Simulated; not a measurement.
# Saturation velocity and breakdown for RF transistors

A comparison from first-principles data. Johnson's figure E_c v_sat/2π bounds the product of voltage and cutoff frequency of a transistor.

The yardstick is AlN. Assumed: E_c ∝ E_g^2.5 (empirical), and a saturation velocity set by emission of the top longitudinal optical phonon. Gate length 100 nm.

Data:

Levels of theory: gap: HSE06, on its own or a semilocal cell; electron mass: r²SCAN, band-edge curvature, harmonic mean of principal masses; LO phonon energy: r²SCAN, linear response at the zone centre. Cells of the HSE06 gaps: its own cell for RuS2, 4H-GaN, FeS2, β-Ga2O3, 4H-ZnS, AlN, 6H-ZnO; the r²SCAN cell for Ga3AlN4 (P-43m, cP8).

Model: v_sat = √(8ħω/3πm) = 3.864×10⁷ cm/s × √(ħω/m), ħω in eV and m in mₑ; f_T = v_sat/(2πL); figure = (E_g/E_g,ref)^2.5 × v_sat/v_sat,ref.

```csv
crystal,E_g (eV),electron mass (mₑ),ħω_LO (meV),v_sat (10⁷ cm/s),transit f_T (GHz),Johnson figure (relative)
RuS2 (Pa-3),1.97,0.37,50,1.420,230,0.044
4H-GaN,3.10,0.17,91,2.827,450,0.27
FeS2 (Pa-3),2.69,0.43,55,1.382,220,0.093
β-Ga2O3,4.17,0.26,98,2.372,380,0.48
4H-ZnS,3.32,0.19,43,1.838,290,0.21
"AlN (wurtzite), reference",5.62,0.31,115,2.353,370,1.00
"Ga3AlN4 (P-43m, cP8)",3.63,0.22,98,2.579,410,0.37
6H-ZnO,2.42,0.18,70,2.410,380,0.125
```

Started from generated or typed cells, with no claim that the phase is known: 4H-GaN; 6H-ZnO. Runs started from generated or typed cells of the structure named: AlN. No claim is made that these are known or stable phases: Ga3AlN4 (P-43m, cP8). Run without spin polarisation: FeS2. Spin–orbit coupling is left out unless named; it moves the gap of RuS2, 4H-GaN, β-Ga2O3, Ga3AlN4 (P-43m, cP8) by under 0.05 eV.

Worked example:

Arithmetic for Ga3AlN4 (P-43m, cP8):

1. v_sat = 3.864 × √(98/1000/0.22) = 2.579 × 10⁷ cm/s
2. f_T = 2.579×10⁵ m/s/(2π × 100 nm) = 410 GHz
3. relative Johnson figure: (3.63/5.62)^2.5 × 2.579/2.353 = 0.37

Result:

By relative Johnson figure (highest first): AlN (1.00 ± 0.28), β-Ga2O3 (0.48 ± 0.13) ≈ Ga3AlN4 (P-43m, cP8) (0.37 ± 0.10) ≈ 4H-GaN (0.27 ± 0.075) ≈ 4H-ZnS (0.21 ± 0.058), 6H-ZnO (0.125 ± 0.034) ≈ FeS2 (0.093 ± 0.026), RuS2 (0.044 ± 0.012). The ± follows from allowances picked for this note (gap 10 %, electron mass 12 %, LO phonon energy 3 %, 10 % for the model), carried to first order and added in quadrature, each row's own inputs moving alone; ≈ joins neighbours closer than their two ± added in quadrature. 0 of the 7 others clearly beat the reference on this figure.

Caveats:

The velocity formula ignores nonparabolicity and transfer to upper valleys, so it is an upper estimate; crystals with masses under 0.15 mₑ, where it fails worst, were not drawn. HSE06 gaps come from coarse meshes and special points. For pyrite FeS2, HSE06 greatly overestimates the measured gap, far beyond the 10 % allowed here, so its figure is much too high and its place above RuS2 is not to be trusted. For ZnO, HSE06 errs the other way: it underestimates the measured gap of the wurtzite phase by far more than 10 %, so the figure of 6H-ZnO is probably much too low and its place below 4H-ZnS is not to be trusted either. Where several phases of a formula are at hand, those over 0.1 eV/atom above the lowest were not drawn (by r²SCAN where it compared them, else by the largest value; a layered or molecular lowest phase counts only with a dispersion term); other phases could lie lower still. Crystals of Pb, Bi, Tl or Hg, those whose gap spin–orbit coupling moves by over 0.3 eV, and those of Te, I or Sb with no such test at hand were not drawn. The rows are a sample and no shortlist: familiar crystals first, some related and some not, whatever their agreement with measurement; tables with many equal figures were not kept. Limits of the draw: gap of 0.8 to 6.3 eV, mass of 0.15 to 0.8 mₑ, 12 atoms at most, no layered crystals; no halides, hydrides or alkali compounds, which lie outside the field law; for masses, a gap over 0.6 eV at their level; no unfamiliar magnets, and cubic perovskites only if shown or known to be stable. As a rule kept out of such tables: 4f compounds, open-shell compounds run without a Hubbard term, cells found unstable in the tests at hand, cells close to a higher symmetry, and runs set to a pressure or over 12 % in volume from the crystal's fullest run.
